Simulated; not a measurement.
# K₂Sn₂O₃ and its competing phases

These are results of DFT PBE, scalar-relativistic, plane waves, PAW, not measurements. All cells share a 420 eV cutoff and Γ-centred k meshes spaced at most about 0.3 Å⁻¹ (about 0.25 or finer for metals, 2π included). No spin polarisation.

Formation energies are uncorrected and refer to the elements' standard structures at the same level (O₂ as a molecule). The references include grey tin.

These are static total energies at zero pressure.

The competitors are the elements and 21 reference phases of this chemical system (from databases or known types, among them K2Sn2O3, K2Sn3O7, K2SnO2, K2SnO3, K3Sn, K4Sn23, K4Sn9, K4SnO3), relaxed at the same level; some compounds that the Crystallography Open Database lists aren't among them, so the margin is a lower bound.

The candidate was reached from: random cell.

```cif
data_structure
_symmetry_space_group_name_H-M 'P-3m1'
_symmetry_Int_Tables_number 164
_cell_length_a 4.0438
_cell_length_b 4.0438
_cell_length_c 13.3228
_cell_angle_alpha 90.000
_cell_angle_beta 90.000
_cell_angle_gamma 120.000
_cell_volume 188.67
loop_
_atom_site_label
_atom_site_type_symbol
_atom_site_symmetry_multiplicity
_atom_site_Wyckoff_symbol
_atom_site_fract_x
_atom_site_fract_y
_atom_site_fract_z
_atom_site_occupancy
K1 K 2 c 0.00000 0.00000 0.16610 1
Sn1 Sn 2 d 0.33333 0.66667 0.39920 1
O1 O 2 d 0.33333 0.66667 0.55808 1
O2 O 1 a 0.00000 0.00000 0.00000 1
```

**Question.** Where does it stand against these competitors?

**Answer.** Not the lowest form: another structure of the same formula lies lower. Its formation energy is -0.680 eV/atom. The lowest competing phase at this composition is this:

```json
{"phase": "K2Sn2O3", "space group": "I2_13 (No. 199)", "source": "Materials Project", "share of atoms": "1.0000", "ΔE_f (eV/atom)": "-1.437"}
```

The candidate lies 0.76 eV/atom above this phase. Its margin to the true hull is at least that. The candidate matches no cell in the subsets of the Crystallography Open Database and the Materials Project at hand. A phase this far over the hull is unlikely to be made. The Crystallography Open Database lists this formula in another space group (No. 166).
